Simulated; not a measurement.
**How far is this In5Sb from the hull?**

Theory: DFT PBE, scalar-relativistic, plane waves, PAW. All cells share a 420 eV cutoff and Γ-centred k meshes spaced at most about 0.3 Å⁻¹ (about 0.25 or finer for metals, 2π included). No spin polarisation.

Energies over the elements count from the elements' standard structures at the same level, with no fitted energy shifts.

All energies are static (0 K, no zero-point motion). Spin–orbit coupling, which can matter for Sb, is left out.

The competitors are the elements and 5 reference phases of this chemical system (from databases or known types: In2Sb, In3Sb, In5Sb3, InSb, InSb3), relaxed at the same level; other known phases may be missing.

The candidate was reached from: random cell.

```cif
data_structure
_symmetry_space_group_name_H-M 'F-43m'
_symmetry_Int_Tables_number 216
_cell_length_a 8.8736
_cell_length_b 8.8736
_cell_length_c 8.8736
_cell_angle_alpha 90.000
_cell_angle_beta 90.000
_cell_angle_gamma 90.000
_cell_volume 698.71
loop_
_atom_site_label
_atom_site_type_symbol
_atom_site_symmetry_multiplicity
_atom_site_Wyckoff_symbol
_atom_site_fract_x
_atom_site_fract_y
_atom_site_fract_z
_atom_site_occupancy
In1 In 4 b 0.50000 0.00000 0.00000 1
In2 In 16 e 0.37523 0.37523 0.12477 1
Sb1 Sb 4 d 0.25000 0.25000 0.75000 1
```

Problem. Is it stable, and against what?

Solution. Not stable. Its formation energy is 0.143 eV/atom. The lowest competing mixture at this composition is this:

```json
{"phase": "In", "space group": "-", "source": "element", "share of atoms": "0.6667", "ΔE_f (eV/atom)": "-0.0017"}
{"phase": "InSb", "space group": "F-43m (No. 216)", "source": "COD", "share of atoms": "0.3333", "ΔE_f (eV/atom)": "-0.128"}
```

The lowest database cell of In (-0.0017) lies slightly below the reference, hence the non-zero entry.

The mixture lies at -0.044 eV/atom, and the candidate lies 187 meV/atom above it (186 meV/atom from unrounded values). The candidate matches no cell in the subsets of the Crystallography Open Database and the Materials Project at hand. It is metastable at best. Whether it is a true minimum wasn't tested by phonons.
